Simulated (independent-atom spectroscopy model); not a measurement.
**X-ray reflectivity of HfO₂ / MgF₂ / SiO₂**

Model calculation of the specular X-ray reflectivity by Parratt recursion with Névot-Croce roughness and Henke factors; no beam divergence or background; θ is the grazing angle of incidence, not 2θ. Photon energy 6930.3 eV; layers from the top.

```csv
layer,density (g/cm³),thickness (nm),roughness of its top (nm)
HfO₂,8.57,34.8,0.4
MgF₂,2.92,18.6,0.37
SiO₂,2.2,substrate,0.65
```

(θ (°), log₁₀ R): (0.070, -0.01), (0.090, -0.01), (0.110, -0.02), (0.130, -0.02), (0.150, -0.03), (0.170, -0.03), (0.190, -0.03), (0.210, -0.04), (0.230, -0.04), (0.250, -0.05), (0.270, -0.06), (0.290, -0.06), (0.310, -0.07), (0.330, -0.08), (0.350, -0.09), (0.370, -0.11), (0.390, -0.14), (0.410, -0.18), (0.430, -0.27), (0.450, -0.49), (0.470, -0.70), (0.490, -0.74), (0.510, -1.00), (0.530, -1.33), (0.550, -1.22), (0.570, -1.13), (0.590, -1.28), (0.610, -1.70), (0.630, -1.90), (0.650, -1.60), (0.670, -1.50), (0.690, -1.62), (0.710, -1.92), (0.730, -2.26), (0.750, -2.21), (0.770, -1.98), (0.790, -1.87), (0.810, -1.93), (0.830, -2.19), (0.850, -2.68), (0.870, -2.67), (0.890, -2.29), (0.910, -2.14), (0.930, -2.20), (0.950, -2.43), (0.970, -2.80), (0.990, -3.02), (1.010, -2.78), (1.030, -2.54), (1.050, -2.45)

The reflectivity stays below one half from 0.45° on. Away from its ends the grid shows 5 minima deeper than 0.02 in log₁₀ R, and log₁₀ R is -2.4 at 1.05°.
